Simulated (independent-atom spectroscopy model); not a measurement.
# X-ray fluorescence of Ni₂PO₅

Material: Ni₂PO₅, density 4.369 g/cm³ (from a DFT-relaxed cell). Calculated with the Sherman equation for a thick sample under monochromatic light: primary fluorescence only, ideal detector. Only a fixed set of main lines is modelled (Kα, Kβ; from Sc Lℓ, Lη, Lα, Lβ1-4,6,15, Lγ1-3; from Gd Mα and Mβ, which are rough), and Siegbahn partners within 80 eV are merged at their weighted mean. Lines under 1 keV or 0.3 % are left out.

Conditions: 30 keV photons, incidence 45°, take-off 45° from the surface.

| energy (keV) | assignment | relative intensity | depth (μm) |
| --- | --- | --- | --- |
| 7.472 | Ni Kα1,2 | 100.0 | 30 |
| 8.265 | Ni Kβ1,3 | 17.4 | 38 |

The depth is the 1/e sampling depth of each line in this geometry.

No peak is listed for P, O: its lines are not excited, lie outside the range or fall under the cut.
